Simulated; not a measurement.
Formation energy of ThIn

The computed numbers are results of PBEsol, scalar-relativistic (no spin polarisation) in a plane-wave PAW code at 420 eV, Γ-centred 10×10×8 mesh, 0.05 eV Gaussian smearing. The datasets are the program's generated set soft_2.

The chain of runs began from a structure of the Materials Project database, expanded in volume; all values here are this work's own. Such entries can be computed or ordered models and not known phases.

It takes space group P4/mmm (No. 123, tetragonal). The conventional cell has a = 3.436 Å, b = 3.436 Å, c = 4.618 Å, α = 90.00°, β = 90.00°, γ = 90.00°. Around In (site symmetry 4/mmm) lie 8 Th at 3.35 Å and 4 In at 3.44 Å. Th (site symmetry 4/mmm) is surrounded by 8 In at 3.35 Å and 4 Th at 3.44 Å. (Neighbours are counted to 15 % beyond the shortest distance.)

The elements were computed in their standard states with the same datasets, cutoff and functional (metals past bismuth relaxed, though not below 94.5 % of their measured volumes, the rest of the way estimated from pressure and bulk modulus). Absolute energies hang on the potentials; compare differences alone.

Energy of the relaxed cell (2 atoms, smearing extrapolated to zero): -18582.176 eV. Elements, in eV/atom: In -5525.408, Th -13056.138.

What is the formation energy?

[-18582.176 − (1 × -5525.408 + 1 × -13056.138)] / 2 = -0.31 eV/atom, or -30 kJ per mole of atoms.

The value is for 0 K, without zero-point energy. A negative value shows stability against the elements alone, not against other compounds or structures.

The calculation's cell holds 25 valence electrons, an odd number. Without magnetic order each band takes two, so one stays part-filled and the crystal must be a metal. (Only strong correlation, outside this picture, could make a Mott insulator of it.)

For elements this heavy, spin–orbit coupling would shift levels and gaps; it isn't included here.

Cost: the PBEsol single point behind this (2 atoms in its input) took 19 s of wall time on 4 threads (processor not recorded). The command was `dft run input.yaml --threads 4 --pin off --max-ram 4096MiB --backend cpu --events-out ev --progress --plain --runs-dir out`. The program was a development build.
